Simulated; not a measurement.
The relaxed structure here is a generated cell of Co: the first start was made by a random draw of sites in a space group, and the end was not matched to a known phase here, so it may be hypothetical. Known forms of Co include space group No. 194.

One stationary structure of Co. Space group P6/mmm (No. 191). These are r2SCAN (plane waves to 500 eV, PAW, scalar-relativistic) values and carry that method's errors.

```cif
data_Co2
_chemical_formula_sum 'Co2'
_space_group_name_H-M_alt 'P6/mmm'
_space_group_IT_number 191
_space_group_name_Hall '-P 6 2'
_cell_length_a 3.88131
_cell_length_b 3.88131
_cell_length_c 2.30889
_cell_angle_alpha 90.000
_cell_angle_beta 90.000
_cell_angle_gamma 120.000
loop_
_atom_site_label
_atom_site_type_symbol
_atom_site_symmetry_multiplicity
_atom_site_Wyckoff_symbol
_atom_site_fract_x
_atom_site_fract_y
_atom_site_fract_z
_atom_site_occupancy
Co1 Co 2 c 0.33333 0.66667 0.00000 1
```

```yaml
volume_per_atom: 15.06 Å³
band_gap: zero (metallic)
Density of states at the Fermi level: about 0.94 states/eV/atom (0.05 eV Fermi–Dirac broadening, 14×14×20 k-mesh)
magnetic_moment: net 1.98 μB/atom, ferromagnetic
shortest_distances: Co–Co 2.24 Å
k-mesh: 14×14×20
```

Spin state reached: ferromagnetic (net 1.98 μB/atom), from parallel starting moments; other spin orders were not run from this start. r2SCAN tends to overstate moments in metals.

The run could not lose the symmetry of its start, so the end can be a saddle point.
